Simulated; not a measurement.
## Is this Ti2Ge stable against decomposition?

All numbers below come from DFT PBE, scalar-relativistic, plane waves, PAW. All cells share a 420 eV cutoff and Γ-centred k meshes spaced at most about 0.3 Å⁻¹ (about 0.25 or finer for metals, 2π included). No spin polarisation.

The zero of energy is the elements' standard structures at the same level; no fitted shifts are applied.

Temperature and zero-point effects are left out.

The competitors are the elements and 6 reference phases of this chemical system (from databases or known types: Ti3Ge, Ti5Ge3, Ti5Ge4, Ti6Ge5, TiGe, TiGe2), relaxed at the same level; other known phases may be missing.

The candidate was reached from: Mg2Ge type (Fm-3m).

Space group Fm-3m (No. 225). a = 6.044 Å, b = 6.044 Å, c = 6.044 Å, α = 90.00°, β = 90.00°, γ = 90.00°
```
atom  site  symmetry       x       y       z
  Ti    8c      -43m  0.2500  0.2500  0.7500
  Ge    4a      m-3m  0.0000  0.0000  0.0000
```

**Question.** Where does it stand against these competitors?

**Answer.** Not stable. Its formation energy is -0.278 eV/atom. The lowest competing mixture at this composition is this:

```tsv
phase	space group	source	share of atoms	ΔE_f (eV/atom)
Ti	-	element	0.1111	-0.0055
Ti5Ge3	P6_3/mcm (No. 193)	COD	0.8889	-0.701
```

The lowest database cell of Ti (-0.0055) lies slightly below the reference, hence the non-zero entry.

The mixture lies at -0.624 eV/atom, and the candidate lies 0.35 eV/atom above it. The candidate matches no cell in the subsets of the Crystallography Open Database and the Materials Project at hand. A phase this far over the hull is unlikely to be made. It has the anti-fluorite type.
